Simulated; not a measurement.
## O-17 NMR of the central transition in CaZrS3O12

Cell: a Materials Project structure (computed, not necessarily an observed phase).

Space group R3c:H (No. 161); a = 9.1224, c = 23.3736 Å, γ = 120.00°.

| site | Wyckoff | site symmetry | x | y | z |
| --- | --- | --- | --- | --- | --- |
| Ca | 6a | 3. | 0.0000 | 0.0000 | 0.3567 |
| Zr | 6a | 3. | 0.0000 | 0.0000 | 0.6453 |
| S | 18b | 1 | 0.9505 | 0.3246 | 0.5839 |
| O11 | 18b | 1 | 0.2080 | 0.0174 | 0.3010 |
| O17 | 18b | 1 | 0.7913 | 0.9628 | 0.6987 |
| O23 | 18b | 1 | 0.0117 | 0.7981 | 0.4071 |
| O29 | 18b | 1 | 0.9612 | 0.1644 | 0.5919 |

One atom of each set is listed; the run and its k-mesh use a cell of 34 atoms with edges of 9.40, 9.40, 9.40 Å.

Method: Kohn–Sham DFT, r2SCAN, plane waves and PAW, scalar-relativistic, 500 eV cutoff, Γ-centred 3×3×3 k-points, Fermi–Dirac smearing 0.02 eV.

O-17 has I = 5/2 and Q = -25.58 mb (Pyykkö 2018); at 21.1 T its Larmor frequency is ν₀ = 121.8 MHz. Only the quadrupole interaction is simulated: positions count from each site's isotropic chemical shift, and J coupling is left out, as are shift anisotropy and dipolar coupling, which fast spinning averages.

Question: Simulate the second-order pattern (fast magic-angle spinning, Gaussian broadening 0.4 kHz) of site O17 (1 S at 1.52 Å, 1 Zr at 2.16 Å, angle 156°).

Answer: The calculation gives C_Q = -9.44 MHz and η = 0.08, so ν_Q = 1.42 MHz and the centre of gravity lies at -36.1 ppm (-4.40 kHz).

```
offset (kHz)  height
      -11.39       0
      -10.93       3
      -10.47       6
      -10.01       6
       -9.55       6
       -9.09       6
       -8.63       7
       -8.17       7
       -7.71       7
       -7.25      21
       -6.79      77
       -6.33      67
       -5.87      50
       -5.41      45
       -4.95      43
       -4.49      42
       -4.03      43
       -3.57      45
       -3.11      49
       -2.65      57
       -2.19      78
       -1.73     100
       -1.27      32
       -0.81       0
```

At O17 V_zz points along the shorter of its two bonds, to S (within 5°).

The largest force is 0.7 eV/Å, so the atoms aren't at the calculated equilibrium and relaxing them would move these values. Without spin–orbit coupling (the program notes it for Zr) the gradients can shift by some per cent, and by up to a factor of two, as the program warns.

Hardware: 1 thread of Intel Xeon 6975P-C (Granite Rapids) (x86_64; 16 cores open to the job, memory cap 2.5 GiB, no GPU), a shared host with a load of 0.4 a core. Wall time 1.8 min, CPU time 1.7 min, peak memory 2.5 GiB.
